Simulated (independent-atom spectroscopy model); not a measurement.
Calculated thin-foil intensities (RBEB ionisation, xraylib yields and rates) for an ideal detector. Only a fixed set of main lines is modelled (Kα, Kβ; from Sc Lℓ, Lη, Lα, Lβ1-4,6,15, Lγ1-3; from Gd Mα and Mβ, which are rough), and Siegbahn partners within 80 eV are merged at their weighted mean. Lines under 0.5 % are left out. Conditions: 300 keV beam, spectrum up to 20 keV.

Problem. Every element of the compound shows at least one peak. Which elements are present, and in what ratio?

```
energy (keV)  relative intensity
       1.254               100.0
       1.487                68.9
       1.554                0.91
       2.696                 8.3
       2.834                 3.0
       2.906                0.70
       3.001                0.55
```

In this model the signal per atom, relative to the largest, is 0.709 for the peak at 1.254, 0.756 for the peak at 1.487, 1.00 for the peak at 2.696.

Solution. Mg₁₇Al₁₁Rh. Assignments: 1.254 Mg Kα1,2, 1.487 Al Kα1,2, 1.554 Al Kβ1,3, 2.696 Rh Lα1,2, 2.834 Rh Lβ1, 2.906 Rh Lβ3,4, 3.001 Rh Lβ2,15. Intensity over signal per atom gives Mg 100.0/0.709 ≈ 140, Al 68.9/0.756 ≈ 91, Rh 8.3/1.00 ≈ 8.3, in the ratio 17 : 11 : 1.
